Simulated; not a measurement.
C:
```cif
data_C18
_chemical_formula_sum 'C18'
_space_group_name_H-M_alt 'R-3m :H'
_space_group_IT_number 166
_space_group_name_Hall '-R 3 2"'
_cell_length_a 2.50308
_cell_length_b 2.50308
_cell_length_c 18.63749
_cell_angle_alpha 90.000
_cell_angle_beta 90.000
_cell_angle_gamma 120.000
loop_
_atom_site_label
_atom_site_type_symbol
_atom_site_symmetry_multiplicity
_atom_site_Wyckoff_symbol
_atom_site_fract_x
_atom_site_fract_y
_atom_site_fract_z
_atom_site_occupancy
C1 C 6 c 0.00000 0.00000 0.26433 1
C2 C 6 c 0.00000 0.00000 0.18065 1
C3 C 6 c 0.00000 0.00000 0.04121 1
```
(The calculation used a cell of 6 atoms; values per cell refer to that cell.)

Relaxed with PBEsol.

### Question
Which orbitals make up the states near the band edges in PBEsol (plane waves, PAW)?

### Answer
Top 1 eV of the valence band: C 2p 99 %. Bottom 1 eV of the conduction band: C 2p 58 %, C 2s 29 %, outside the projected shells 13 %. Projections are on Löwdin-orthogonalised atomic valence shells; empty p or d shells of many metals are not among them.

### Question
Tabulate the density of states.

### Answer
States/eV per cell of 6 atoms, in 0.25 eV bins, energy from the valence-band maximum.

| E (eV) | total | C 2p | C 2s |
|---|---|---|---|
| -7.85 | 1.65 | 1.43 | 0.21 |
| -7.60 | 1.52 | 1.33 | 0.19 |
| -7.35 | 1.71 | 1.50 | 0.20 |
| -7.10 | 1.72 | 1.54 | 0.18 |
| -6.85 | 1.81 | 1.62 | 0.18 |
| -6.60 | 1.98 | 1.81 | 0.17 |
| -6.35 | 1.96 | 1.79 | 0.16 |
| -6.10 | 2.03 | 1.86 | 0.16 |
| -5.85 | 2.08 | 1.92 | 0.15 |
| -5.60 | 2.09 | 1.94 | 0.14 |
| -5.35 | 2.27 | 2.13 | 0.13 |
| -5.10 | 2.28 | 2.16 | 0.12 |
| -4.85 | 2.38 | 2.27 | 0.11 |
| -4.60 | 2.49 | 2.38 | 0.11 |
| -4.35 | 2.36 | 2.26 | 0.09 |
| -4.10 | 2.25 | 2.16 | 0.08 |
| -3.85 | 2.44 | 2.36 | 0.08 |
| -3.60 | 2.04 | 1.98 | 0.06 |
| -3.35 | 1.82 | 1.77 | 0.05 |
| -3.10 | 1.59 | 1.54 | 0.04 |
| -2.85 | 1.26 | 1.23 | 0.03 |
| -2.60 | 1.06 | 1.03 | 0.03 |
| -2.35 | 0.91 | 0.88 | 0.02 |
| -2.10 | 0.77 | 0.75 | 0.02 |
| -1.85 | 0.65 | 0.64 | 0.01 |
| -1.60 | 0.56 | 0.55 | 0.01 |
| -1.35 | 0.46 | 0.45 | 0.01 |
| -1.10 | 0.38 | 0.37 | 0.00 |
| -0.85 | 0.29 | 0.29 | 0.00 |
| -0.60 | 0.21 | 0.21 | 0.00 |
| -0.35 | 0.13 | 0.13 | 0.00 |
| -0.10 | 0.04 | 0.04 | 0.00 |
| 0.15 | 0.00 | 0.00 | 0.00 |
| 0.40 | 0.00 | 0.00 | 0.00 |
| 0.65 | 0.00 | 0.00 | 0.00 |
| 0.90 | 0.00 | 0.00 | 0.00 |
| 1.15 | 0.00 | 0.00 | 0.00 |
| 1.40 | 0.00 | 0.00 | 0.00 |
| 1.65 | 0.00 | 0.00 | 0.00 |
| 1.90 | 0.00 | 0.00 | 0.00 |
| 2.15 | 0.00 | 0.00 | 0.00 |
| 2.40 | 0.00 | 0.00 | 0.00 |
| 2.65 | 0.00 | 0.00 | 0.00 |
| 2.90 | 0.00 | 0.00 | 0.00 |
| 3.15 | 0.00 | 0.00 | 0.00 |
| 3.40 | 0.00 | 0.00 | 0.00 |
| 3.65 | 0.00 | 0.00 | 0.00 |
| 3.90 | 0.00 | 0.00 | 0.00 |
| 4.15 | 0.00 | 0.00 | 0.00 |
| 4.40 | 0.09 | 0.04 | 0.04 |
| 4.65 | 0.73 | 0.39 | 0.23 |
| 4.90 | 0.99 | 0.56 | 0.30 |
| 5.15 | 1.28 | 0.77 | 0.34 |
| 5.40 | 1.76 | 1.13 | 0.43 |
| 5.65 | 2.26 | 1.45 | 0.54 |
| 5.90 | 1.83 | 1.23 | 0.40 |
| 6.15 | 1.88 | 1.22 | 0.44 |
| 6.40 | 1.69 | 1.10 | 0.39 |
| 6.65 | 1.92 | 1.30 | 0.40 |
| 6.90 | 1.84 | 1.22 | 0.38 |
| 7.15 | 2.33 | 1.60 | 0.44 |
| 7.40 | 3.31 | 2.31 | 0.57 |
| 7.65 | 2.88 | 2.00 | 0.49 |
| 7.90 | 2.20 | 1.55 | 0.37 |
| 8.15 | 2.19 | 1.51 | 0.39 |
| 8.40 | 2.19 | 1.50 | 0.39 |
| 8.65 | 2.06 | 1.34 | 0.45 |
| 8.90 | 2.51 | 1.67 | 0.51 |
| 9.15 | 3.08 | 2.05 | 0.62 |

The start of the workflow was typed in or built on a structure type; the Crystallography Open Database files this formula in space group No. 166, but the cells were not matched. It is not the phase usual at ambient conditions (space group No. 194, 227). Symmetry was held in the PBEsol relaxation; whether a distortion lowers the energy is not shown.

Potentials: the earlier of the program's two PAW sets. The files were generated under PBE; for other functionals the program regenerates the frozen cores, and for LDA and PBEsol the local potential too.
